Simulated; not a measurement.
# CsPbBr3 with iodine replacing Br: field gradients at two levels of theory

Cell: a supercell of CsPbBr3 (cubic perovskite type, Pm-3m) built from a COD entry, with the ions relaxed around the defect (PBE).

Space group I4/mmm (No. 139); a = 11.7400, c = 11.7400 Å.

```
site  Wyckoff  site symmetry       x       y       z
  Cs       8h           m.2m  0.7505  0.2495  0.5000
 Pb5       4e            4mm  0.5000  0.5000  0.7576
 Pb6       4d           -4m2  0.0000  0.5000  0.7500
   I       2a          4/mmm  0.5000  0.5000  0.5000
Br10       4c           mmm.  0.5000  0.0000  0.0000
Br12       2b          4/mmm  0.5000  0.5000  0.0000
Br13      16n            .m.  0.5000  0.2498  0.7513
```

One atom of each set is listed; the run and its k-mesh use a cell of 20 atoms with edges of 10.17, 10.17, 10.17 Å.

First run. Computed with an electronic-structure code: DFT, PBE, plane waves and PAW, scalar-relativistic, 420 eV cutoff, Γ-centred 2×2×2 k-points, Fermi–Dirac smearing 0.01 eV.

```tsv
site	V_zz (10²¹ V/m²)	η
Cs	0.010	0.31
Pb5	-9.73	0.00
Pb6	0.14	0.00
I	27.1	0.00
Br10	19.38	0.02
Br12	18.60	0.00
Br13	19.58	0.02
```

Second run. The same atoms and settings, except that the functional is r2SCAN and the cutoff is 500 eV.

Question: What does the second run give?

Answer: 

| site | V_zz | η | change of V_zz |
| --- | --- | --- | --- |
| Cs | -0.095 | 0.16 | – |
| Pb5 | -10.18 | 0.00 | -0.45 |
| Pb6 | 0.16 | 0.00 | +0.02 |
| I | 25.4 | 0.00 | -1.70 |
| Br10 | 17.87 | 0.02 | -1.51 |
| Br12 | 17.22 | 0.00 | -1.38 |
| Br13 | 18.08 | 0.02 | -1.50 |

The largest change of V_zz along a kept axis is on I, from 27.1 to 25.4. In per cent, |V_zz| changes by +5 on Pb, -6 on I, -8 to -7 on Br (all sites that start above 0.5). On Cs the largest principal value lies along another axis in the second run, so the two V_zz can't be compared directly.

The defect repeats with the cell of 20 atoms, so it feels its images: sites between two images don't show the values beside a lone defect, and zeros or small values of η there can come from the images' arrangement. Br carries a gradient in the pure host already, so the values there aren't the defect's effect alone. The relaxation keeps the site symmetry 4/mmm of the start, so the impurity can't leave its site, and an angle of 180° at it is imposed, not found; a start off the site could end lower. This high-symmetry form of CsPbBr3 is unstable when cold, to tilts of the octahedra. The symmetry of the cell holds that distortion back, wholly or in part, and it would change the field gradients, the more the larger the distortion. Spin–orbit coupling is left out, which by the program's warning shifts gradients at and beside heavy atoms such as Pb by some per cent, and by up to a factor of two.
For the second run: With these PAW files V_zz is typically within 2 to 3 % of all-electron values, but misses above 10 % occur on I.

Timing: of two timed runs behind this (inputs of 20 atoms), the shorter needed 39 s of wall time and the longer 46 s, on one thread of Intel Xeon 6975P-C (Granite Rapids). Launch command: `dft run input.yaml --threads 1 --pin off --max-ram 3072MiB --backend cpu --events-out ev --progress --plain --runs-dir out`. The machines were shared, and the program was a development build.
